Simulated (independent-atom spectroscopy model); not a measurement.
## X-ray reflectivity of WO₃ / GaN

Model calculation of the specular X-ray reflectivity by Parratt recursion with Névot-Croce roughness and Henke factors; no beam divergence or background; θ is the grazing angle of incidence, not 2θ. Photon energy 10000 eV; layers from the top.

```csv
layer,density (g/cm³),thickness (nm),roughness of its top (nm)
WO₃,7.15,12.1,0.42
GaN,6.15,substrate,0.38
```

(θ (°), log₁₀ R): (0.100, -0.02), (0.150, -0.03), (0.200, -0.04), (0.250, -0.09), (0.300, -0.74), (0.350, -1.27), (0.400, -1.71), (0.450, -1.97), (0.500, -2.13), (0.550, -2.32), (0.600, -2.55), (0.650, -2.78), (0.700, -2.92), (0.750, -3.01), (0.800, -3.11), (0.850, -3.27), (0.900, -3.45), (0.950, -3.60), (1.000, -3.68), (1.050, -3.73), (1.100, -3.83), (1.150, -3.98), (1.200, -4.14), (1.250, -4.25), (1.300, -4.29), (1.350, -4.34), (1.400, -4.44), (1.450, -4.59), (1.500, -4.74), (1.550, -4.82), (1.600, -4.85), (1.650, -4.91), (1.700, -5.02), (1.750, -5.17), (1.800, -5.31), (1.850, -5.37), (1.900, -5.39), (1.950, -5.45), (2.000, -5.58), (2.050, -5.74), (2.100, -5.86), (2.150, -5.91), (2.200, -5.93), (2.250, -6.00), (2.300, -6.14), (2.350, -6.30), (2.400, -6.42), (2.450, -6.46), (2.500, -6.48), (2.550, -6.56)

The reflectivity stays below one half from 0.3° on. Away from its ends the grid shows no minima deeper than 0.02 in log₁₀ R, and log₁₀ R is -6.6 at 2.55°.
